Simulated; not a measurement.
SnSe (rock salt)

```yaml
crystal:
  lattice:
    - [0.00000, 3.03044, 3.03044]
    - [3.03044, 0.00000, 3.03044]
    - [3.03044, 3.03044, 0.00000]
  atoms:
    - { symbol: Sn, position: [0.50000, 0.50000, 0.50000] }
    - { symbol: Se, position: [0.00000, 0.00000, 0.00000] }
```

Two coordinates are scanned: the volume, and the ratio of the stretch along z (the conventional c axis) to the stretch across it. Atoms keep their fractional coordinates.

Computed with PBE (plane waves to 420 eV, PAW, scalar-relativistic). k mesh 9×9×9 (Γ-centred), Fermi-Dirac smearing 0.05 eV. The energy includes the smearing's −TS. With partly filled bands, the response to shear is sensitive to the k mesh, so small differences along c/a are uncertain. At this level the bands of SnSe touch or barely overlap. SnSe was relaxed with its symmetry unable to fall. The relaxation of SnSe began in P3_121 and ended in this group. This is one of several known forms of SnSe; the measured ambient cells at hand have space group No. 62. The last digit holds for this mesh only.

Changes of ΔE (meV/atom) from the point V/V₀ = 1.000, (c/a)/(c/a)₀ = 1.000 when one coordinate moves alone (two changes are said to add if the coupling is within 5 % of the smaller one, nearly so within 20 %):

```tsv
point	change
V/V₀ = 1.000, (c/a)/(c/a)₀ = 0.920	49.5
V/V₀ = 1.000, (c/a)/(c/a)₀ = 0.960	11.3
V/V₀ = 0.920, (c/a)/(c/a)₀ = 1.000	31.3
V/V₀ = 0.960, (c/a)/(c/a)₀ = 1.000	7.3
V/V₀ = 1.040, (c/a)/(c/a)₀ = 1.000	6.3
V/V₀ = 1.080, (c/a)/(c/a)₀ = 1.000	23.5
V/V₀ = 1.000, (c/a)/(c/a)₀ = 1.040	9.4
V/V₀ = 1.000, (c/a)/(c/a)₀ = 1.080	34.4
```

Problem. Do the two effects add at V/V₀ = 1.080, (c/a)/(c/a)₀ = 0.960? Give the computed change.

Solution. The sum of the single changes is 23.5 + (11.3) = 34.8; the calculation gives 31.9, so the coupling contributes -2.9 (over 20 % of the smaller single change, not additive).

Problem. Do the two effects add at V/V₀ = 1.080, (c/a)/(c/a)₀ = 0.920? Give the computed change.

Solution. The sum of the single changes is 23.5 + (49.5) = 73.0; the calculation gives 60.8, so the coupling contributes -12.2 (over 20 % of the smaller single change, not additive).

(Under strain, the slope of the energy per volume gives the stress and its curvature an elastic modulus.)
